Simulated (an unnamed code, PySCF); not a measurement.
## Data sheet of F3Sb (SMILES [F][Sb]([F])[F])

```
quantity                             value                                                                  level  conditions
--------------------------  --------------  ---------------------------------------------------------------------  ----------
dipole moment                       4.32 D                                                   HF/def2-TZVPD, PySCF         [1]
dipole moment                       4.15 D                                               M06-2X/def2-TZVPD, PySCF         [2]
dipole moment                       3.83 D                                                  PBE/def2-TZVPD, PySCF         [2]
dipole moment                       3.78 D                                                  PBE/def2-TZVPD, PySCF         [1]
highest occupied level           -13.05 eV                                                   HF/def2-TZVPD, PySCF         [1]
highest occupied level           -11.40 eV                                               M06-2X/def2-TZVPD, PySCF         [2]
highest occupied level            -8.58 eV                                                  PBE/def2-TZVPD, PySCF         [1]
highest occupied level            -8.61 eV                                                  PBE/def2-TZVPD, PySCF         [2]
mean static polarisability      34.2 bohr³                                                   HF/def2-TZVPD, PySCF         [1]
mean static polarisability      37.3 bohr³                                               M06-2X/def2-TZVPD, PySCF         [2]
mean static polarisability      40.0 bohr³                                                  PBE/def2-TZVPD, PySCF         [1]
mean static polarisability      40.5 bohr³                                                  PBE/def2-TZVPD, PySCF         [2]
orbital gap                       13.86 eV                                                   HF/def2-TZVPD, PySCF         [1]
orbital gap                       10.21 eV                                               M06-2X/def2-TZVPD, PySCF         [2]
orbital gap                        5.89 eV                                                  PBE/def2-TZVPD, PySCF         [1]
orbital gap                        5.84 eV                                                  PBE/def2-TZVPD, PySCF         [2]
atomisation energy De       323.4 kcal/mol  RI-MP2/CBS(def2-TZVPPD,def2-QZVPPD)+[CCSD(T)-MP2]/def2-TZVPPD, unnamed        [3]
```

[1] gas phase, geometry B3LYP-D3(BJ)/def2-SVP. [2] gas phase, geometry PBE-D3(BJ)/def2-SVP. [3] geometry B3LYP-D3(BJ)/def2-TZVP (unnamed code). Frozen core, no spin-orbit coupling.

Read each number with its level of theory.
